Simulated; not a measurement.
ScPt₃:
```
CELL_PARAMETERS angstrom
     -1.97171     1.97171     4.03089
      1.97171    -1.97171     4.03089
      1.97171     1.97171    -4.03089
ATOMIC_POSITIONS crystal
  Pt 0.50000 0.50000 0.00000
  Pt 0.75000 0.25000 0.50000
  Pt 0.25000 0.75000 0.50000
  Sc 0.00000 0.00000 0.00000
```

Relaxed with PBEsol. Special points in fractions of this cell's reciprocal vectors: Γ (0.000, 0.000, 0.000); X (0.000, 0.000, 0.500); P (0.250, 0.250, 0.250); N (0.000, 0.500, 0.000); M (0.500, 0.500, -0.500); S (0.310, 0.690, -0.310); S0 (-0.310, 0.310, 0.310); R (-0.120, 0.120, 0.500); G (0.500, 0.500, -0.120).

Task: List the band energies nearest the Fermi level at these points for plane-wave PAW PBEsol with spin–orbit coupling.

Result: In eV from the Fermi level; about four levels below and three above (degenerate sets whole), none deeper than 8.9 eV; points with the same levels are listed once.

```csv
k,below,above
Γ,-1.43 -1.43 -0.53 -0.53,0.71 0.71 2.02 2.02
X,-0.13 -0.13 -0.06 -0.06,0.39 0.39 2.20 2.20
P,-0.78 -0.78 -0.42 -0.42,1.70 1.70 1.94 1.94
N,-1.68 -1.68 -0.29 -0.29,0.28 0.28 0.53 0.53
M,-0.42 -0.42 -0.06 -0.06,0.73 0.73 2.12 2.12
S,-0.61 -0.61 -0.20 -0.20,0.41 0.41 2.14 2.14
R,-0.61 -0.61 -0.18 -0.18,0.07 0.07 2.21 2.21
```

Space group I4/mmm. The cell is a constructed one: a structure type filled with these elements; neither database checked (COD, Materials Project) lists it. COD files the formula under space group No. 221. Its standing as an ambient phase is unchecked. The cell was relaxed with PBEsol under the symmetry of its start; whether a distortion lowers the energy is not shown. The run is not spin-polarised.

Potentials: the earlier of the program's two PAW sets. The files were generated under PBE; for other functionals the program regenerates the frozen cores, and for LDA and PBEsol the local potential too.
